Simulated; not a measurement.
## SnSe2 and its competing phases

The calculation used DFT PBE+D3(BJ), scalar-relativistic, plane waves, PAW. All cells share a 420 eV cutoff and Γ-centred k meshes spaced at most about 0.3 Å⁻¹ (about 0.25 or finer for metals, 2π included). No spin polarisation.

Formation energies are uncorrected and refer to the elements' standard structures at the same level. The references include grey tin.

All energies are static (0 K, no zero-point motion).

The competitors are the elements and 3 reference phases of this chemical system (from databases or known types: Sn3Se, SnSe, SnSe2), relaxed at the same level; other known phases may be missing.

The candidate was reached from: sheets of the InSe2 type as a bilayer. This is a two-dimensional sheet: the third axis spans vacuum and isn't periodic.

```
Sn Se
1.0
     4.01644    0.00000    0.00000
    -2.00822    3.47834    0.00000
     0.00000    0.00000   44.78449
Sn Se
2 4
Direct
  0.00000 0.00000 0.20004
  0.33333 0.66667 0.33412
  0.00000 0.00000 0.25466
  0.66667 0.33333 0.16784
  0.33333 0.66667 0.38791
  0.66667 0.33333 0.30151
```

Q: Is it stable, and against what?

A: Not the lowest form: another structure of the same formula lies lower. Its formation energy is 0.066 eV/atom. The lowest competing phase at this composition is this:

| phase | space group | source | share of atoms | ΔE_f (eV/atom) |
| --- | --- | --- | --- | --- |
| SnSe2 | P-3m1 (No. 164) | Materials Project | 1.0000 | -0.370 |

The candidate lies 0.44 eV/atom above this phase. The rivals are bulk phases, so the margin includes the cost of making a free sheet.
